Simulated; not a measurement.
In the unnamed program at the r²SCAN level (PAW), YIn in the CsCl type structure (Pm-3m) relaxes to a = 3.756 Å. Against the elements it lies at -0.62 eV/atom, with no fitted shifts.

Electronic character: metallic (no gap).

The first step of the workflow began from a Materials Project structure, measured or hypothetical; the Crystallography Open Database files this formula in space group No. 221, but the cells were not matched. Its standing as an ambient phase is unchecked. The r²SCAN relaxation kept the symmetry of its start; its stability against distortions is not shown here. No spin polarisation was allowed. The references are the lowest solids computed at this level, not always the standard phases. Spin–orbit coupling is left out wherever it is not named.

Potentials: the later of the program's two PAW sets.
